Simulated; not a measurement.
**Ac2SeO2 in the Ce2O2S-type structure**

Computed with an electronic-structure code (plane waves, PAW, 600 eV cutoff): PBE, scalar-relativistic, no spin polarisation, 6×6×4 k-mesh, Gaussian smearing of 0.05 eV; PAW files: the program's generated set soft_2.

```
Ac O Se
1.0
     4.25218    0.00000    0.00000
    -2.12609    3.68249    0.00000
     0.00000    0.00000    7.43200
Ac O Se
2 2 1
Cartesian
  0.0000 2.4550 2.1313
  2.1261 1.2275 5.3007
  0.0000 2.4550 4.6331
  2.1261 1.2275 2.7989
  0.0000 0.0000 0.0000
```

This is a trial structure made by placing the elements on a prototype's sites, so it needn't be the stable form.

The cell is relaxed to zero pressure at this level.

The cell has space group P-3m1 (read at 0.01 Å). In it the stress is 0.00, 0.00, 0.03, 0.00, 0.00, 0.00 GPa and the largest force component 0.008 eV/Å. Each change below starts from this cell, without further relaxation. Stress is in GPa, positive in compression, in the order xx, yy, zz, yz, xz, xy; energies are counted from the cell above.

Task: What happens when atom 5 (Se) is moved by 0.12 Å along x?

Result: The energy changes by 24.1 meV per cell, and the force on it along the shift is -0.403 eV/Å (−F/u = 3.36 eV/Å²). Stress: 0.06, 0.03, 0.25, -0.10, 0.00, 0.00. The gap on the mesh goes from 2.36 eV to 2.38 eV.
```tsv
atom	Fx (eV/Å)	Fy	Fz
Ac1	0.141	-0.019	0.034
Ac2	0.141	0.019	-0.034
O3	0.060	0.000	0.009
O4	0.060	0.000	-0.009
Se5	-0.403	0.000	0.000
```

Task: One atom was moved along a Cartesian axis, and these forces appeared. Which atom, and about how far?
```
atom  Fx (eV/Å)      Fy      Fz
 Ac1      0.000   0.047   0.004
 Ac2      0.000   0.016  -0.005
  O3      0.000   0.018   0.009
  O4      0.000  -0.092  -0.008
 Se5      0.000   0.010   0.000
```

Result: Atom 4 (O) is moved by 0.02 Å along y; the energy changes by 0.9 meV per cell.

Task: What stress follows from an engineering strain of 1 % in yz, atoms carried along?

Result: 0.07, -0.05, 0.04, -0.54, 0.00, 0.00 GPa; the energy changes by 1.9 meV per cell.
```tsv
atom	Fx (eV/Å)	Fy	Fz
Ac1	0.000	0.023	0.005
Ac2	0.000	-0.023	-0.005
O3	0.000	0.000	0.009
O4	0.000	0.000	-0.009
Se5	0.000	0.000	0.000
```
The change of the stress over the strain gives a clamped-atom stiffness of about 54 GPa for this component.
In a harmonic crystal the energy would rise by V(½Cε² − σ₀ε), with σ₀ the stress of the unstrained cell, = 1.9 meV, which matches.

Task: A single strain component, atoms carried along, gave the stress 1.35, 1.35, 3.40, 0.00, 0.00, 0.00. Which component, and about how large?

Result: An engineering strain of -2 % in zz; the energy changes by 24.4 meV per cell.

Task: All atoms and the cell are disturbed at random:
```xyz
5
Lattice="4.1871 -0.0024 -0.0713 -2.0956 3.6871 0.0460 -0.1247 0.0208 7.4285" Properties=species:S:1:pos:R:3 pbc="T T T"
Ac    0.0640    2.3791    2.0908
Ac    1.9983    1.2695    5.1876
O    -0.0585    2.4933    4.6683
O     1.8615    1.1978    2.8040
Se    0.0685    0.0715    0.0556
```
Give the energy change, the stress and the forces.

Result: 350.1 meV per cell; stress 4.53, 2.87, 3.23, -0.91, 2.97, -2.08 GPa. The gap on the mesh goes from 2.36 eV to 2.14 eV.
| atom | Fx (eV/Å) | Fy | Fz |
| --- | --- | --- | --- |
| Ac1 | -1.279 | 0.966 | -0.213 |
| Ac2 | 0.255 | -0.158 | 1.175 |
| O3 | -0.208 | -0.018 | -0.377 |
| O4 | 1.468 | -0.436 | -0.189 |
| Se5 | -0.236 | -0.354 | -0.396 |

Task: All atoms and the cell are disturbed at random:
```xyz
5
Lattice="4.2939 0.0161 0.0600 -2.1330 3.6360 -0.0420 0.1048 -0.0242 7.4194" Properties=species:S:1:pos:R:3 pbc="T T T"
Ac   -0.0175    2.3633    2.1653
Ac    2.2880    1.3019    5.3070
O    -0.0386    2.4530    4.5093
O     2.2305    1.1050    2.8001
Se    0.0690    0.0325    0.0931
```
Give the energy change, the stress and the forces.

Result: 307.7 meV per cell; stress 0.26, 2.93, 2.90, -0.12, -2.04, 0.59 GPa. The gap on the mesh goes from 2.36 eV to 2.10 eV.
```tsv
atom	Fx (eV/Å)	Fy	Fz
Ac1	0.492	0.128	-1.141
Ac2	-0.618	-0.520	0.245
O3	0.618	-0.056	1.241
O4	-0.296	0.645	0.524
Se5	-0.196	-0.198	-0.869
```

Kohn–Sham gaps of semilocal functionals lie under measured ones, often by a third or more. Scalar-relativistic only: spin–orbit splittings of the heavy atoms' levels are missing.

Time and hardware: 7 timed runs behind this (PBE single point; inputs of 5 atoms) took 9.1 to 39 s of wall time each (median 24 s), on 4 threads (processor not recorded). The program was a development build.
